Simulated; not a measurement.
# Formation energy of AcS in the PtS-type structure

Level of theory: DFT, PBE, scalar-relativistic, no spin polarisation; plane waves to 600 eV with PAW datasets, Γ-centred 8×8×6 mesh, 0.05 eV Gaussian smearing; PAW files: the program's generated set soft_2.

The structure was built from a prototype; whether the compound forms in it isn't claimed.

Symmetry: P4_2/mmc, No. 131, tetragonal system. The conventional cell has a = 4.533 Å, b = 4.533 Å, c = 7.535 Å, α = 90.00°, β = 90.00°, γ = 90.00°. Around Ac (site symmetry mmm) lie 4 S at 2.95 Å. S (site symmetry -4m2) is surrounded by 4 Ac at 2.95 Å. (Shells end 15 % past the nearest neighbour.)

The elements were computed in their standard states with the same datasets, cutoff and functional (metals past bismuth relaxed, though not below 94.5 % of their measured volumes, the rest of the way estimated from pressure and bulk modulus). Total energies depend on the potentials used, so only differences within one code and one set of settings carry meaning.

Energy of the relaxed cell (4 atoms, smearing extrapolated to zero): -33879.831 eV. Elements, in eV/atom: Ac -16034.583, S -902.060.

Q: What is the formation energy?

A: [-33879.831 − (2 × -16034.583 + 2 × -902.060)] / 4 = -1.64 eV/atom, or -158 kJ per mole of atoms.

The value is for 0 K, without zero-point energy. Uncorrected semilocal values for oxides, chalcogenides and halides often miss by tenths of an eV an atom. A negative value shows stability against the elements alone, not against other compounds or structures.

A formal count (Ac³⁺, S²⁻) leaves 1 electron a formula unit beyond the anions' closed shells. It goes into the bands above the anion p states, which fits the metal found.

No spin–orbit coupling, a notable omission for heavy elements.

Wall time of the runs with 4 atoms in the input, where recorded: PBE fixed-volume relaxation (7 runs), 41 to 65 s each; PBE single point, 88 s. They ran on 2 threads (processor not recorded). Each time covers all that its run computed. The program was a development build.
